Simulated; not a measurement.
C:
```xyz
8
Lattice="0.0000 3.7448 3.7448 3.7448 0.0000 3.7448 3.7448 3.7448 0.0000" Properties=species:S:1:pos:R:3 pbc="T T T"
C      3.2164     4.2732     3.2164
C      5.0888     6.1456     6.1456
C      3.2164     3.2164     4.2732
C      6.1456     5.0888     6.1456
C      4.2732     4.2732     4.2732
C      5.0888     5.0888     5.0888
C      4.2732     3.2164     3.2164
C      6.1456     6.1456     5.0888
```

Relaxed with PBEsol. Special points in fractions of this cell's reciprocal vectors: Γ (0.000, 0.000, 0.000); X (0.500, 0.000, 0.500); U (0.625, 0.250, 0.625); K (0.375, 0.375, 0.750); L (0.500, 0.500, 0.500); W (0.500, 0.250, 0.750).

List the band energies nearest the valence-band maximum at these points for plane-wave PAW PBEsol.

In eV from the valence-band maximum; about four levels below and three above (degenerate sets whole), none deeper than 8.9 eV; points with the same levels are listed once.

```csv
k,below,above
Γ,-5.79 -5.79 0.00 0.00,2.25 2.25 2.25
X,-4.00 -4.00 -2.89 -2.89,3.26 3.26 4.44 4.44
U,-4.12 -3.57 -3.45 -2.62,3.21 3.60 4.25
L,-4.76 -4.76 -1.79 -1.79,2.29 3.05 3.94 3.94
W,-3.75 -3.75 -3.17 -3.17,3.55 3.55 4.43 4.43
```

Space group Fd-3m. The start of the workflow was typed in or built on a structure type. Its sites differ from those of the usual phase in this space group: another stacking or structure type. The cell was relaxed with PBEsol under the symmetry of its start; whether a distortion lowers the energy is not shown.

Potentials: the earlier of the program's two PAW sets. The files were generated under PBE; for other functionals the program regenerates the frozen cores, and for LDA and PBEsol the local potential too.
